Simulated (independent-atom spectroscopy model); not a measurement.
X-ray reflectivity of La / SrTiO₃

Calculated: specular X-ray reflectivity by Parratt recursion with Névot-Croce roughness and Henke factors; no beam divergence or background; θ is the grazing angle of incidence, not 2θ. Photon energy 10000 eV; layers from the top.

```
 layer  density (g/cm³)  thickness (nm)  roughness of its top (nm)
    La             6.09            15.8                       0.48
SrTiO₃             5.12       substrate                       0.21
```

(θ (°), log₁₀ R): (0.100, -0.04), (0.150, -0.07), (0.200, -0.12), (0.250, -0.32), (0.300, -0.88), (0.350, -1.49), (0.400, -1.77), (0.450, -1.94), (0.500, -2.27), (0.550, -2.57), (0.600, -2.64), (0.650, -2.74), (0.700, -2.99), (0.750, -3.25), (0.800, -3.29), (0.850, -3.32), (0.900, -3.51), (0.950, -3.79), (1.000, -3.86), (1.050, -3.83), (1.100, -3.95), (1.150, -4.23), (1.200, -4.39), (1.250, -4.32), (1.300, -4.36), (1.350, -4.59), (1.400, -4.88), (1.450, -4.84), (1.500, -4.77), (1.550, -4.92), (1.600, -5.27), (1.650, -5.38), (1.700, -5.22), (1.750, -5.26), (1.800, -5.57), (1.850, -5.94), (1.900, -5.74), (1.950, -5.63), (2.000, -5.83), (2.050, -6.35), (2.100, -6.38), (2.150, -6.07), (2.200, -6.11), (2.250, -6.55), (2.300, -7.18), (2.350, -6.62), (2.400, -6.45), (2.450, -6.71), (2.500, -7.63), (2.550, -7.37), (2.600, -6.88), (2.650, -6.93), (2.700, -7.50), (2.750, -8.86), (2.800, -7.41), (2.850, -7.22), (2.900, -7.50), (2.950, -8.57), (3.000, -8.07), (3.050, -7.60)

The reflectivity stays below one half from 0.25° on. Away from its ends the grid shows 10 minima deeper than 0.02 in log₁₀ R, and log₁₀ R is -7.6 at 3.05°.
